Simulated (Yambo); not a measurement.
Yambo run on Ca$_{3}$PN (anti-perovskite, space group Pm-3m, No. 221). The wavefunctions are LDA (pw.x of Quantum ESPRESSO, ONCV potentials, without SOC) ones on a 4×4×4 mesh (20 occupied bands); a = b = c = 4.7117 Å, α = β = γ = 90.00°.

Yambo input:

```
rim_cut
gw0
dyson
el_el_corr
HF_and_locXC
ppa
em1d
RandQpts= 1000000
RandGvec= 1 Ry
EXXRLvcs= 84 Ry
VXCRLvcs= 336 Ry
Chimod= "HARTREE"
% BndsRnXp
 1 | 152 |
%
NGsBlkXp= 7 Ry
% LongDrXp
 1.0 | 1.0 | 1.0 |
%
PPAPntXp= 27.2114 eV
% GbndRnge
 1 | 152 |
%
GTermKind= "none"
DysSolver= "n"
ExtendOut
% QPkrange
 1 | 1 | 20 | 21 |
%
```

k points by index: 1 = Γ.

Resulting energies as the program prints them:

```
#    K-point    Band    Eo [eV]    E [eV]    E-Eo [eV]    Vxc [eV]    Vnlxc [eV]    Sc|Eo [eV]    Sc|E [eV]    dSc/dw|Eo [eV]    Re(Z)    Im(Z)
#
    1    20    0.000000    -0.235112    -0.235112    -14.06659    -16.43941    2.064721    2.137709    -8.443713    0.763180    -0.001637
    1    21    0.715679    1.435769    0.720090    -10.11840    -5.324112    -3.896286    -4.074197    -6.721713    0.801910    -0.001486
```
(The two width columns are left out.) Convergence of these settings isn't established.

Geometry of the Materials Project entry, not relaxed at this level.
